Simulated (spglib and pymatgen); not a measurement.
Simulated powder pattern, Fe Kα, λ = 1.93735 Å (kinematic, ideal powder, no thermal factors, no anomalous dispersion; the 14 strongest lines at most, above 1 %, up to 2θ = 90°):

| 2θ (°) | I/Imax (%) |
|---|---|
| 27.43 | 7.9 |
| 32.94 | 76 |
| 36.17 | 11 |
| 37.68 | 100 |
| 47.27 | 19 |
| 55.52 | 4.4 |
| 60.85 | 7.2 |
| 61.97 | 55 |
| 69.07 | 8.9 |
| 70.95 | 18 |
| 71.96 | 3.4 |
| 78.67 | 11 |
| 80.46 | 13 |
| 81.46 | 11 |

Question: To which candidate does the pattern belong?
A. HgTe, F-43m (No. 216), a = b = c = 6.5800 Å, α = β = γ = 90.00°
B. TeO2, P4₁2₁2 (No. 92), a = b = 4.8326 Å, c = 7.6513 Å, α = β = γ = 90.00°
C. MgTe, P6₃mc (No. 186), a = b = 4.5902 Å, c = 7.4378 Å, α = β = 90.00°, γ = 120.00°

Answer: B, TeO2, P4₁2₁2 (No. 92), a = b = 4.8326 Å, c = 7.6513 Å, α = β = γ = 90.00°

Other candidates: MgTe, DFT-relaxed, Materials Project mp-1039; HgTe, DFT-relaxed, Materials Project mp-2730.

Structure: Materials Project mp-557, relaxed with DFT. Analysis: spglib and pymatgen, 0.01 Å.
